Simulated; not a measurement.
Hydrogen-ended nanocrystal of SiC, Si19C16H36

PAW, plane waves. PBEsol relaxation at the Γ point alone; single points on the relaxed atoms at the Γ point alone. No spin–orbit coupling unless named.

Relaxed structure:

```xyz
71
Lattice="20.4000 0.0000 0.0000 0.0000 20.4000 0.0000 0.0000 0.0000 20.4000" Properties=species:S:1:pos:R:3 pbc="T T T"
Si    5.8297   10.2002   10.2026
Si   10.1987    5.8311   10.2037
Si   10.1981   10.1976    5.8318
Si   10.1992   10.2000   10.2002
Si   10.1997   10.2009   14.5688
Si   10.2021   14.5693   10.2009
Si   14.5681   10.1985   10.1979
Si    8.0233    8.0252   10.2001
Si    8.0234   12.3767   10.2040
Si   12.3755    8.0244   10.2009
Si   12.3769   12.3747   10.1959
Si    8.0223   10.1975    8.0264
Si    8.0240   10.2047   12.3774
Si   12.3736   10.2018    8.0227
Si   12.3756   10.1970   12.3748
Si   10.1940    8.0233    8.0252
Si   10.2041    8.0249   12.3756
Si   10.2021   12.3756    8.0252
Si   10.1980   12.3764   12.3748
C     6.9386   11.2710   11.2716
C    11.2723    6.9392   11.2701
C    11.2676   11.2701    6.9384
C    11.2916   11.2911   11.2901
C     9.1261    9.1297    6.9404
C     9.1090    9.1102   11.2924
C     9.1302   13.4618   11.2700
C    13.4608    9.1288   11.2694
C     9.1284    6.9392    9.1332
C     9.1080   11.2915    9.1103
C     9.1304   11.2721   13.4610
C    13.4599   11.2682    9.1276
C     6.9370    9.1297    9.1319
C    11.2891    9.1087    9.1080
C    11.2703    9.1302   13.4613
C    11.2714   13.4611    9.1299
H     4.9457    9.3430   11.0642
H     4.9435   11.0607    9.3464
H     9.3379    4.9516   11.0664
H    11.0512    4.9411    9.3436
H     9.3413   11.0538    4.9423
H    11.0585    9.3360    4.9506
H    11.0579   11.0597   15.4547
H     9.3382    9.3438   15.4530
H    11.0603   15.4518   11.0632
H     9.3447   15.4566    9.3431
H    15.4533   11.0591   11.0548
H    15.4531    9.3402    9.3379
H     6.3027   11.9112   11.9118
H    11.9152    6.3103   11.9145
H    11.9083   11.9114    6.3039
H     7.1582    7.1605   11.0787
H     7.1569   13.2416    9.3265
H    13.2410    7.1594    9.3224
H    13.2447   13.2376   11.0740
H     8.4843    8.4882    6.3070
H     8.4918   14.0971   11.9129
H    14.0921    8.4868   11.9124
H     7.1559   11.0758    7.1622
H     7.1590    9.3271   13.2434
H    13.2385    9.3249    7.1561
H    13.2423   11.0730   13.2405
H     8.4873    6.3030    8.4939
H     8.4916   11.9153   14.0954
H    14.0947   11.9079    8.4853
H    11.0687    7.1568    7.1580
H     9.3286    7.1559   13.2399
H     9.3251   13.2434    7.1616
H    11.0750   13.2423   13.2403
H     6.3063    8.4864    8.4892
H    11.9129    8.4897   14.0949
H    11.9124   14.0928    8.4859
```

Task: What are the mean bond lengths by pair (pairs within 1.2 times the sum of covalent radii, less contacts 15 % beyond the pair's median; cation–cation pairs of compounds aside; long ionic contacts are cut short by that bound)?

Result: C–H 1.107 ± 0.000 Å (standard deviation, 12 bonds); C–Si 1.881 ± 0.004 Å (standard deviation, 52 bonds); H–Si 1.505 ± 0.002 Å (standard deviation, 24 bonds).

Task: What gap lies between the top filled and the lowest empty level in the single points?

Result: HSE06 5.59 eV (2.8 min on NVIDIA H100); PBE0 6.34 eV (2.8 min on NVIDIA H100).
